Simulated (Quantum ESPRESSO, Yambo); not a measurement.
MoTe₂ monolayer at +2 % uniaxial strain: DFT and GW levels

```
MoTe2
1.0
    3.56177     0.00000     0.00000
   -1.78088     3.02410     0.00000
    0.00000     0.00000    16.60000
Mo Te
1 2
Direct
  0.00118   0.00236   0.00000
  0.66608   0.33215   0.10776
  0.66608   0.33215   0.89224
```

The PBEsol cell relaxed from Materials Project entry mp-602 was given a uniaxial strain of +2 % along x, the other axes held, and the atoms were relaxed again, with the Coulomb interaction truncated along z.

Starting point: PBE (stringent potentials; pw.x of Quantum ESPRESSO, ONCV potentials, no spin-orbit coupling). G0W0 in Yambo: 6×6×1 Γ-centred k mesh, bands 10 to 138 and a 8 Ry block in the screening, 138 bands in G with the Bruneval-Gonze terminator, plasmon pole fitted at 27.2 eV, slab-truncated Coulomb interaction, stochastic integration of W near q = 0.

```yaml
PBE gap along the band path: 1.11 eV
PBE gap between the mesh's edge points ((0.333, 0.333) → (0.333, 0.333)): 1.11 eV
G0W0 gap between the same points: 1.72 eV
```

```json
[
 {"k point": "Γ", "band": "VB", "E PBE (eV)": "-0.45", "E QP (eV)": "-0.54", "shift (eV)": "-0.09", "Z": "0.72"},
 {"k point": "Γ", "band": "CB", "E PBE (eV)": "3.11", "E QP (eV)": "3.59", "shift (eV)": "0.48", "Z": "0.73"},
 {"k point": "(0, -0.5)", "band": "VB", "E PBE (eV)": "-0.44", "E QP (eV)": "-0.73", "shift (eV)": "-0.29", "Z": "0.74"},
 {"k point": "(0, -0.5)", "band": "CB", "E PBE (eV)": "1.44", "E QP (eV)": "2.08", "shift (eV)": "0.64", "Z": "0.71"},
 {"k point": "(0.333, 0.333)", "band": "VB", "E PBE (eV)": "0.00", "E QP (eV)": "0.00", "shift (eV)": "0.00", "Z": "0.72"},
 {"k point": "(0.333, 0.333)", "band": "CB", "E PBE (eV)": "1.11", "E QP (eV)": "1.72", "shift (eV)": "0.61", "Z": "0.72"}
]
```

Energies count from the PBE valence-band maximum.

Convergence of the G0W0 settings was not tested.

Without spin-orbit coupling, band edges of such heavy elements can be off by tenths of an eV.
